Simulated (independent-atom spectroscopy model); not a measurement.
Simulated ion backscattering from a thin film (Rutherford cross sections with L'Ecuyer screening, mean atomic weights, no energy loss or resonances); ideal resolution, and atoms about as light as the ion give no peak. Conditions: 2 MeV ⁴He ions, scattering angle 170°.

Question: Which composition gives this spectrum?

```csv
energy (keV),relative intensity
1617,36.0
1749,41.4
1775,100.0
```

In this model the signal per atom, relative to the largest, is 0.360 for the peak at 1617, 0.827 for the peak at 1749, 1.00 for the peak at 1775.

A. Cs₂SnAs₃
B. Cs₂SnAs
C. Cs₂SnAs₂
D. Cs₂Sn₃As₂

Answer: C. Assignments: 1617 As, 1749 Sn, 1775 Cs. Intensity over signal per atom gives As 36.0/0.360 ≈ 100, Sn 41.4/0.827 ≈ 50, Cs 100.0/1.00 ≈ 100, in the ratio 2 : 1 : 2.
